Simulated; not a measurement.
BP:
```xyz
4
Lattice="3.1908 0.0000 0.0000 -1.5954 2.7633 0.0000 0.0000 0.0000 5.2954" Properties=species:S:1:pos:R:3 pbc="T T T"
B      1.5954     0.9211     2.6500
B      0.0000     1.8422     0.0023
P      1.5954     0.9211     4.6312
P      0.0000     1.8422     1.9835
```

Relaxed with r²SCAN.

**Question.** Give charges and volumes of the independent atoms from Bader basins, r²SCAN in a plane-wave PAW code.

**Answer.** 

```csv
atom,Bader charge (e),Bader volume (Å³)
B1,+0.67,6.4
P3,-0.67,17.0
```

Space group P6_3mc (wurtzite). The first step of the workflow began from a Materials Project structure, measured or hypothetical; the Crystallography Open Database copy checked does not list it. It is not the phase usual at ambient conditions (space group No. 216). The r²SCAN relaxation kept the symmetry of its start; phonons on a q-mesh show no instability.

Potentials: the earlier of the program's two PAW sets. The files were generated under PBE; for other functionals the program regenerates the frozen cores, and for LDA and PBEsol the local potential too.
